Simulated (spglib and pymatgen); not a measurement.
A powder of Ta₅Si₃ is tetragonal.

Simulated powder pattern, Cu Kα, λ = 1.54184 Å (kinematic, ideal powder, no thermal factors, no anomalous dispersion; the 18 strongest lines at most, above 1 %, up to 2θ = 90°):

```csv
2θ (°),I/Imax (%)
24.42,16
30.11,7.5
31.27,18
31.55,41
35.97,21
38.31,100
39.01,11
41.10,31
43.84,41
45.87,15
58.82,8.8
63.24,19
63.43,17
65.23,7.6
65.32,16
68.70,17
83.36,12
83.52,8.9
```

### Question
Assign Miller indices and find the cell.

### Answer
Centring I, a = 6.530 Å, b = 6.530 Å, c = 11.871 Å, α = 90.00°, β = 90.00°, γ = 90.00°. Lines: 24.42° (112), 30.11° (004), 31.27° (202), 31.55° (211), 35.97° (114), 38.31° (213), 39.01° (220), 41.10° (204), 43.84° (310), 45.87° (006), 58.82° (411), 63.24° (413), 63.43° (217), 65.23° (404), 65.32° (316), 68.70° (334), 83.36° (523), 83.52° (417). The structure behind the pattern has space group I4/mcm (No. 140); the lines alone need not fix it.

The structure is the DFT-relaxed one (GGA, GGA+U or r2SCAN) of Materials Project entry mp-1989. (spglib and pymatgen; tolerance 0.01 Å.)
